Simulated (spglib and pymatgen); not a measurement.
MgRh in Pm-3m

Space group Pm-3m (No. 221); a = 3.0869 Å, b = 3.0869 Å, c = 3.0869 Å, α = 90.00°, β = 90.00°, γ = 90.00°

```tsv
atom	site	symmetry	x	y	z
Mg	1a	m-3m	0.0000	0.0000	0.0000
Rh	1b	m-3m	0.5000	0.5000	0.5000
```

All Rh atoms are moved by 0.15 Å along [001], the rest is kept.

Task: Which space group has the crystal after this change?

Result: Tetragonal, point group 4mm (order 8, from 48), Pearson symbol tP2. Geometry alone; nothing is said of energy. Sites in one of the equivalent settings:

Space group P4mm (No. 99); a = b = c = 3.0869 Å, α = β = γ = 90.00°

| atom | site | symmetry | x | y | z |
|---|---|---|---|---|---|
| Mg | 1a | 4mm | 0.0000 | 0.0000 | 0.0000 |
| Rh | 1b | 4mm | 0.5000 | 0.5000 | 0.5486 |

Coordinates from mp-1172 of the Materials Project (computed, not measured). Analysis: spglib and pymatgen, 0.01 Å.
